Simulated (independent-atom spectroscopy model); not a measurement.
# X-ray reflectivity of Fe / GaAs

Simulated: specular X-ray reflectivity by Parratt recursion with Névot-Croce roughness and Henke factors; no beam divergence or background; θ is the grazing angle of incidence, not 2θ. Photon energy 10000 eV; layers from the top.

```
layer  density (g/cm³)  thickness (nm)  roughness of its top (nm)
   Fe             7.18            6.85                        0.5
 GaAs             5.32       substrate                       0.81
```

| θ (°) | log₁₀ R |
| --- | --- |
| 0.1 | -0.03 |
| 0.15 | -0.04 |
| 0.2 | -0.07 |
| 0.25 | -0.23 |
| 0.3 | -0.54 |
| 0.35 | -0.82 |
| 0.4 | -1.14 |
| 0.45 | -1.51 |
| 0.5 | -1.91 |
| 0.55 | -2.35 |
| 0.6 | -2.68 |
| 0.65 | -2.78 |
| 0.7 | -2.77 |
| 0.75 | -2.79 |
| 0.8 | -2.86 |
| 0.85 | -2.99 |
| 0.9 | -3.17 |
| 0.95 | -3.39 |
| 1 | -3.62 |
| 1.05 | -3.83 |
| 1.1 | -3.97 |
| 1.15 | -4.03 |
| 1.2 | -4.06 |
| 1.25 | -4.11 |
| 1.3 | -4.18 |
| 1.35 | -4.29 |
| 1.4 | -4.43 |
| 1.45 | -4.59 |
| 1.5 | -4.74 |
| 1.55 | -4.89 |
| 1.6 | -5.00 |
| 1.65 | -5.09 |
| 1.7 | -5.17 |
| 1.75 | -5.25 |
| 1.8 | -5.34 |
| 1.85 | -5.45 |
| 1.9 | -5.57 |
| 1.95 | -5.70 |
| 2 | -5.83 |
| 2.05 | -5.95 |
| 2.1 | -6.06 |
| 2.15 | -6.17 |
| 2.2 | -6.28 |
| 2.25 | -6.38 |
| 2.3 | -6.49 |
| 2.35 | -6.61 |
| 2.4 | -6.73 |
| 2.45 | -6.85 |
| 2.5 | -6.97 |
| 2.55 | -7.10 |

The reflectivity stays below one half from 0.3° on. Away from its ends the grid shows no minima deeper than 0.02 in log₁₀ R, and log₁₀ R is -7.1 at 2.55°.
